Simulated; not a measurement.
La and Bi sharing the La sites of La4GaSi3

Computed with a plane-wave PAW code (scalar-relativistic, PAW set soft_2): PBE, no spin polarisation, 420 eV cutoff, k-mesh 4×4×2.

End member La4GaSi3, relaxed:

```
Ga La Si
1.0
     4.04389   -4.55654    0.00000
     4.04389    4.55654    0.00000
     0.00000    0.00000   11.40312
Ga La Si
2 8 6
Cartesian
  0.0000 0.0000 0.7750
  4.0439 0.0000 0.7750
  0.0000 0.0000 4.1246
  4.0439 0.0000 4.1246
  4.0439 -2.2783 9.7608
  4.0439 2.2783 9.7608
  2.0219 2.2783 1.6242
  2.0219 -2.2783 1.6242
  2.0219 0.0000 7.3065
  6.0658 0.0000 7.3065
  4.0439 -2.2783 6.4700
  4.0439 2.2783 6.4700
  2.0219 2.2783 4.9533
  2.0219 -2.2783 4.9533
  2.0219 0.0000 10.5980
  6.0658 0.0000 10.5980
```

The end members, relaxed in this structure: La: 26.26 Å³ an atom; Bi: 24.83 Å³ an atom. The 8 La sites of a small cell are then shared in one or more ways (they are of 4 unlike kinds, so it matters which are taken), and cell and atoms relax.

| sites taken | mixing energy (meV a mixed site) | volume (Å³ an atom) | volume over the mean of the ends (%) |
| --- | --- | --- | --- |
| 5 La, 3 Bi | -208 | 25.85 | 0.5 |
| 7 La, 1 Bi | -61 | 26.16 | 0.3 |
| 3 La, 5 Bi | -268 | 25.92 | 2.2 |

Every mixed cell lies below the line between these two end members. The end members were relaxed in their own small cells and meshes; in the cell and mesh used here they stand at 0.09 and -0.21 GPa, so excess volumes under about 1 % aren't settled.

One relaxed mixed cell (La7Ga2Si6Bi):

```
mixed
1.0
     4.0314   -4.5966    0.0029
     4.0307    4.5960   -0.0034
    -0.0007   -0.0077   11.2964
Ga La Bi Si
2 7 1 6
Direct
  0.0193 0.9797 0.0764
  0.4841 0.5150 0.0722
  0.0089 0.9907 0.3616
  0.5035 0.4954 0.3618
  0.2542 0.7449 0.8550
  0.9826 0.4809 0.1311
  0.5182 0.0164 0.1311
  0.2556 0.2451 0.6455
  0.7540 0.7435 0.6455
  0.7022 0.2970 0.8632
  0.7559 0.2433 0.5574
  0.2550 0.7441 0.5683
  0.0060 0.4932 0.4310
  0.5061 0.9930 0.4310
  0.2302 0.2478 0.9312
  0.7511 0.7689 0.9312
```

Caveats: a small cell repeats its arrangement periodically, so this isn't a truly random crystal; the end members kept the symmetry of the structure while the mixed cells were free to distort, which can lower these; the end members relaxed to cells of unlike shape, which enters the mixing energy; an end member made by putting another element on the site need not exist, and other phases weren't compared.

Wall time of the runs, where recorded: PBE single point (2 runs, 16 atoms), 7.1 to 8.3 s each; PBE cell relaxation (5 runs, 8 to 16 atoms), 79 s to 6.2 min each. They ran on 8 threads of Arm Neoverse V1. Launch command: `dft run input.yaml --threads 8 --pin off --max-ram 14336MiB --backend cpu --events-out ev --progress --plain --runs-dir out`. The times give a sense of scale, and aren't a controlled comparison. The hosts were shared, and the program was a development build.
